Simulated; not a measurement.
CoP:
```
CELL_PARAMETERS angstrom
      5.02674     0.00000     0.00000
      0.00000     3.25056     0.00000
      0.00000     0.00000     5.50373
ATOMIC_POSITIONS crystal
  Co 0.49854 0.25000 0.69733
  Co 0.50146 0.75000 0.30267
  Co 0.00146 0.75000 0.19733
  Co 0.99854 0.25000 0.80267
  P  0.69142 0.25000 0.08160
  P  0.30858 0.75000 0.91840
  P  0.80858 0.75000 0.58160
  P  0.19142 0.25000 0.41840
```

This is the r²SCAN-relaxed structure.

All from DFT-r²SCAN with PAW potentials, unless another level is named. Predict the electronic character.

metallic (no gap).

Give the density of states at the Fermi level.

0.49 states/eV per atom (mean over ±0.08 eV).

Next, the formation energy from the elements (no fitted shifts)?

-500 meV/atom.

Space group Pnma. The first step of the workflow began from a Materials Project structure, measured or hypothetical; the Crystallography Open Database files this formula in space group No. 62, but the cells were not matched. Whether it is the stable phase at ambient conditions was not checked. Symmetry was held in the r²SCAN relaxation; its stability against distortions is not shown here. No spin polarisation was allowed. The references are the lowest solids computed at this level, not always the standard phases.

Potentials: the later of the program's two PAW sets.
